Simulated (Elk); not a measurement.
An Elk run on TiRe with settings drawn from a wide range, so not all are converged; totals and levels move with the basis, and no second program has checked them. All numbers below come from DFT, LDA (Perdew-Wang), all-electron APW+lo, Dirac cores, scalar-relativistic bands in Elk 11.2.3 with local patches. Elk's input is in atomic units.

Command: `OMP_NUM_THREADS=1 elk` The run took 100 s on 1 thread of Arm Neoverse V1, with other jobs on the host, peak memory 0.12 GiB.

```
tasks
  0
  110
  115
  10

xctype
  3

rgkmax
  9

gmaxvr
  12

lmaxapw
  9

lmaxo
  8

lmaxi
  4

nrmtscf
  2.5

nempty
  8

epspot
  1e-05

epsengy
  0.0001

maxscl
  100

swidth
  0.008

stype
  3

lradstp
  2

mixtype
  3

hmaxvr
  6

tforce
  .false.

sppath
  './'

avec
  5.87342161749 0.00000000000 0.00000000000
  0.00000000000 5.87342161749 0.00000000000
  0.00000000000 0.00000000000 5.87342161749

atoms
  2
  'Ti.in'
  1
  0.500000000000 0.500000000000 0.500000000000   0.000 0.000 0.000
  'Re.in'
  1
  0.000000000000 0.000000000000 0.000000000000   0.000 0.000 0.000

ngridk
  11 11 11

wplot
  120 100 1
  -0.55 0.3
```

Muffin-tin radii in the species files: Ti 2.05, Re 2.39 bohr.

The cell is the one relaxed in the Materials Project (mp-2179), not relaxed further here; entries there can be hypothetical.

Spin polarisation is left out, and whether a magnetic state lies lower isn't shown here.

No spin–orbit coupling, which matters for the heavy atoms here.

Question: What does the run give?

Answer: It converged; total energy -17560.4506 Ha, charge error 0.0001 e; sphere charges Ti1 19.71, Re2 72.79 e; gap none; Ti1 core levels 1s 4848.4, 2s 528.7, 2p1/2 441.1, 2p3/2 435.3 eV below the Fermi level; 17 SCF iterations.
